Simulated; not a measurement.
C:
```cif
data_C3
_chemical_formula_sum 'C3'
_space_group_name_H-M_alt 'P6222'
_space_group_IT_number 180
_space_group_name_Hall 'P 62 2 (0 0 4)'
_cell_length_a 2.59235
_cell_length_b 2.59235
_cell_length_c 2.78298
_cell_angle_alpha 90.000
_cell_angle_beta 90.000
_cell_angle_gamma 120.000
loop_
_atom_site_label
_atom_site_type_symbol
_atom_site_symmetry_multiplicity
_atom_site_Wyckoff_symbol
_atom_site_fract_x
_atom_site_fract_y
_atom_site_fract_z
_atom_site_occupancy
C1 C 3 c 0.50000 0.00000 0.00000 1
```

Relaxed with PBEsol.

Task: Which orbitals make up the states near the band edges in plane-wave PAW PBEsol?

Result: Top 1 eV of the valence band: C 2p 98 %. Bottom 1 eV of the conduction band: C 2p 87 %, outside the projected shells 9 %. Projections are on Löwdin-orthogonalised atomic valence shells; empty p or d shells of many metals are not among them.

Task: Tabulate the density of states.

Result: States/eV per cell of 3 atoms, in 0.25 eV bins, energy from the valence-band maximum.

```csv
E (eV),total,C 2p,C 2s
-7.85,0.74,0.60,0.14
-7.60,0.74,0.60,0.13
-7.35,0.74,0.61,0.12
-7.10,0.78,0.66,0.12
-6.85,0.84,0.71,0.12
-6.60,0.88,0.76,0.12
-6.35,0.91,0.79,0.12
-6.10,0.91,0.80,0.11
-5.85,0.88,0.78,0.10
-5.60,0.89,0.80,0.09
-5.35,0.91,0.81,0.09
-5.10,0.97,0.87,0.10
-4.85,1.08,0.99,0.09
-4.60,1.15,1.05,0.09
-4.35,0.96,0.88,0.08
-4.10,0.89,0.81,0.07
-3.85,0.93,0.85,0.08
-3.60,1.16,1.07,0.09
-3.35,1.16,1.07,0.08
-3.10,1.23,1.15,0.08
-2.85,1.30,1.22,0.07
-2.60,1.06,1.00,0.06
-2.35,0.82,0.78,0.03
-2.10,0.44,0.43,0.01
-1.85,0.25,0.24,0.00
-1.60,0.12,0.12,0.00
-1.35,0.08,0.08,0.00
-1.10,0.06,0.06,0.00
-0.85,0.05,0.05,0.00
-0.60,0.04,0.04,0.00
-0.35,0.02,0.02,0.00
-0.10,0.01,0.01,0.00
0.15,0.00,0.00,0.00
0.40,0.00,0.00,0.00
0.65,0.00,0.00,0.00
0.90,0.00,0.00,0.00
1.15,0.00,0.00,0.00
1.40,0.00,0.00,0.00
1.65,0.00,0.00,0.00
1.90,0.01,0.01,0.00
2.15,0.04,0.04,0.00
2.40,0.07,0.06,0.00
2.65,0.10,0.09,0.00
2.90,0.19,0.16,0.01
3.15,0.29,0.24,0.02
3.40,0.38,0.31,0.04
3.65,0.55,0.43,0.07
3.90,0.88,0.67,0.14
4.15,1.68,1.27,0.31
4.40,1.22,0.90,0.25
4.65,0.86,0.58,0.22
4.90,0.72,0.45,0.21
5.15,0.75,0.45,0.24
5.40,0.86,0.55,0.24
5.65,1.50,1.02,0.35
5.90,1.36,0.98,0.27
6.15,1.00,0.71,0.21
6.40,0.92,0.64,0.21
6.65,0.99,0.65,0.26
```

Space group P6_222. The start of the workflow was typed in or built on a structure type; neither database checked (COD, Materials Project) lists it. It is not the phase usual at ambient conditions (space group No. 194, 227). The PBEsol relaxation kept the symmetry of its start; phonons on a q-mesh show no instability.

Potentials: the earlier of the program's two PAW sets. The files were generated under PBE; for other functionals the program regenerates the frozen cores, and for LDA and PBEsol the local potential too.
